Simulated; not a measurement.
TiO$_{2}$:
Space group I4/m (No. 87); a = b = 8.6636 Å, c = 3.7619 Å, α = β = γ = 90.00°

```tsv
atom	site	symmetry	x	y	z
Ti	8h	m..	0.0042	0.2922	0.0000
O	8h	m..	0.1511	0.4985	0.0000
O	8h	m..	0.1619	0.1594	0.0000
```
(The calculation used a cell of 12 atoms; values per cell refer to that cell.)

Relaxed at zero pressure with PBEsol in a plane-wave PAW code.

Problem. The volume is lowered by 6 % and shape and atoms relax at that volume. What pressure results, and how do the axes share the change?

Solution. 13.4 GPa; a -2.4 %, b -2.4 %, c -1.3 %; the energy rises by 28 meV/atom.

Problem. The gap sampled on the k-mesh is 1.62 eV before. And after?

Solution. 1.67 eV.

Problem. Give the new structure.

Solution. 
Space group I4/m (No. 87); a = 8.4565 Å, b = 8.4565 Å, c = 3.7115 Å, α = 90.00°, β = 90.00°, γ = 90.00°

```json
[
 {"atom": "Ti", "site": "8h", "symmetry": "m..", "x": "0.0128", "y": "0.2945", "z": "0.0000"},
 {"atom": "O", "site": "8h", "symmetry": "m..", "x": "0.4995", "y": "0.1518", "z": "0.0000"},
 {"atom": "O", "site": "8h", "symmetry": "m..", "x": "0.1683", "y": "0.1578", "z": "0.0000"}
]
```

The phase is kept; no other phase was compared at this pressure.

The workflow started from a Materials Project entry (that database holds measured and hypothetical structures alike); the Crystallography Open Database copy checked does not list it. It is not the phase usual at ambient conditions (space group No. 61, 136, 141). The cell lies within 0.15 Å of space group I4/mmm; under compression the Ti atoms move further from that symmetry (x from 0.0042 to 0.0128). Symmetry was held in the PBEsol relaxation; whether a distortion lowers the energy is not shown. No spin polarisation was allowed.

Potentials: the later of the program's two PAW sets.
